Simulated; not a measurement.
A decomposition energy, worked out: KBRu

These are results of DFT PBE, scalar-relativistic, plane waves, PAW, not measurements. All cells share a 420 eV cutoff and Γ-centred k meshes spaced at most about 0.3 Å⁻¹ (about 0.25 or finer for metals, 2π included). No spin polarisation.

The zero of energy is the elements' standard structures at the same level; no fitted shifts are applied.

Temperature and zero-point effects are left out.

A trial structure of KBRu (reached from: CaBeSi type (P-6m2); relaxed: space group P-6m2 (No. 187), a = 3.486 Å, c = 5.582 Å) has a formation energy of 0.403 eV/atom. At its composition the lowest mixture among the elements and 5 reference phases computed alike (others may be missing) consists of these:

| phase | source | ΔE_f (eV/atom) |
| --- | --- | --- |
| K (solid) | element | -0.001 |
| Ru (solid) | element | 0.000 |
| B3Ru2 (P6_3/mmc) | COD | -0.330 |

The lowest database cell of K (-0.001) lies slightly below the reference, hence the non-zero entry.

Question: Write the balanced decomposition and find its energy per atom, per formula unit and per mole of formula units.

Answer: Balancing K, B and Ru gives 3 KBRu → 3 K + Ru + B3Ru2. The left side holds 9 atoms, and the products take 3/9 (K), 1/9 (Ru) and 5/9 (B3Ru2) of them. The mixture therefore lies at 3/9 × (-0.001) + 1/9 × (0.000) + 5/9 × (-0.330) = -0.184 eV/atom. The reaction energy is -0.184 − (0.403) = -0.587 eV/atom. Times 3 atoms that is -1.761 eV per KBRu, and times 96.485 it is -170 kJ per mole of KBRu. Decomposition is downhill, so the trial structure is unstable against this mixture.
